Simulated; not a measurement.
# ReP2: start and end of a relaxation

The cell of ReP2 is invented: species swapped into a database cell of PI2 (P-1, No. 2), with Re on the P sites and P on the I sites. The dimensions are guesses.

start:

Space group P-1 (No. 2). a = 3.571 Å, b = 5.639 Å, c = 5.881 Å, α = 80.75°, β = 73.85°, γ = 81.78°
| atom | site | symmetry | x | y | z |
| --- | --- | --- | --- | --- | --- |
| Re | 2i | 1 | 0.6070 | 0.1395 | 0.9628 |
| P | 2i | 1 | 0.4424 | 0.2283 | 0.6625 |
| P | 2i | 1 | 0.1824 | 0.3085 | 0.1942 |

These are results of DFT PBE, scalar-relativistic, plane waves, PAW, not measurements. Cutoff 420 eV, Gaussian smearing, Γ-centred meshes. Cell and atoms relax first on a coarse mesh, the cell is then made exact in the group found at 0.06 to 0.08 Å, and last on a converged mesh; the steps can't lower the symmetry of their start. No spin polarisation.

end:

Space group P2_1/m (No. 11). a = 5.260 Å, b = 3.050 Å, c = 6.028 Å, α = 90.00°, β = 105.45°, γ = 90.00°
```
atom  site  symmetry       x       y       z
  Re    2e         m  0.9589  0.2500  0.7959
   P    2e         m  0.6400  0.7500  0.8756
   P    2e         m  0.2122  0.7500  0.6236
```

The symmetry goes from P-1 (No. 2) to P2_1/m (No. 11). The volume per atom shrinks by 16.5 %, from 18.6 to 15.5 Å³. The shortest distance goes from 1.79 Å (Re–Re) to 2.36 Å (P–P). The end is written in a standard setting, so origin, axes and order of atoms can differ from the start's.

```
Volume per atom                           : 15.54 Å³
Density                                   : 8.84 g/cm³
Formation energy                          : −0.22 eV/atom
Gap on the 6×10×6 mesh of the 6-atom cell : 0 eV (a metal)
```

Energies over the elements count from the elements' standard structures at the same level, with no fitted energy shifts. The references include black phosphorus.

The last run used Gaussian smearing of 0.10 eV. These runs have no spin–orbit coupling, which can matter for Re. The reference form of P is held partly by dispersion forces, which this level lacks. A later test with randomly moved atoms came back to the same energy, though modes that don't fit the test's cell weren't probed. Another cell of the same search, in P-6m2, lies 16 meV/atom lower, so this cell isn't the stable form at this level.

Cost: 5 of the runs behind this (inputs of 3 to 6 atoms; 1 unconverged or failed) lasted 24 s to 2.7 min of wall time each (median 50 s), on one thread of Arm Neoverse V1. Of these: PBE single point (6 atoms), 24 s; PBE cell relaxation (3 runs, 3 to 6 atoms), 40 s to 2.7 min each. Launch command: `dft run input.yaml --threads 1 --pin off --max-ram 2560MiB --backend cpu --events-out ev --progress --plain --runs-dir out`. The times give a sense of scale, and aren't a controlled comparison. The hosts were shared with other jobs. The program was a development build.
